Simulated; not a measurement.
**MoSi2-type RaOs2**

Computed with an electronic-structure code (plane waves, PAW, 600 eV cutoff): PBE, scalar-relativistic, no spin polarisation, 14×14×14 k-mesh, Gaussian smearing of 0.05 eV. The datasets are the program's generated set soft_2.

```
Ra Os
1.0
    -1.78529    1.78529    6.06470
     1.78529   -1.78529    6.06470
     1.78529    1.78529   -6.06470
Ra Os
1 2
Cartesian
  0.0000 0.0000 0.0000
  0.0000 0.0000 3.2066
  0.0000 0.0000 8.9228
```

The cell came from substitution into a structure type; no database entry of this phase was matched, which doesn't show that none exists.

At this volume the pressure is -2.4 GPa, so the search was stopped short, and this level's equilibrium lies at a smaller volume.

Path: Γ–X–P–N–Γ–M–S | S0–Γ | X–R | G–M, with Γ = (0.000, 0.000, 0.000), X = (0.000, 0.000, 0.500), P = (0.250, 0.250, 0.250), N = (0.000, 0.500, 0.000), M = (0.500, 0.500, -0.500), S = (0.272, 0.728, -0.272), S0 = (-0.272, 0.272, 0.272), R = (-0.043, 0.043, 0.500), G = (0.500, 0.500, -0.043) in reciprocal vectors of the calculation's cell.

Question: Is it a metal or an insulator, and if it has a gap, where are the band edges on this path?

Answer: A metal: bands cross the Fermi level.

Levels between -3 and 5 eV from the Fermi level at the path's named points:
```tsv
point	below E_F (eV)	above E_F (eV)
Γ	-2.50 -2.50 -0.56 -0.32	0.61 0.61 0.73 1.14 2.44 4.61 4.68 4.68
X	-2.40 -1.04 -0.47 -0.40 -0.40 -0.23	0.26 0.83 1.54 3.75 3.97
P	-2.16 -1.74 -0.40 -0.40 -0.04 -0.04	0.56 1.02 1.02 3.12 4.74 4.74
N	-2.79 -2.74 -2.10 -1.64 -0.92 -0.31 -0.28 -0.26 -0.12	1.37 2.48 4.05 4.79
M	-2.67 -2.67 -2.47 -1.73 -1.52	0.60 0.60 0.96 2.27 2.70 4.61
S and S0	-2.35 -2.14 -1.59 -1.08 -0.63 -0.18 -0.10	0.06 1.55 3.06 3.24 4.84
R and G	-2.33 -1.15 -0.85 -0.54 -0.35 -0.19	0.57 0.80 1.66 3.77 4.10
```

No spin–orbit coupling, a notable omission for heavy elements.

Time and hardware: the PBE single point behind this (3 atoms in its input) took 3.1 min on 2 threads (processor not recorded). The program was a development build.
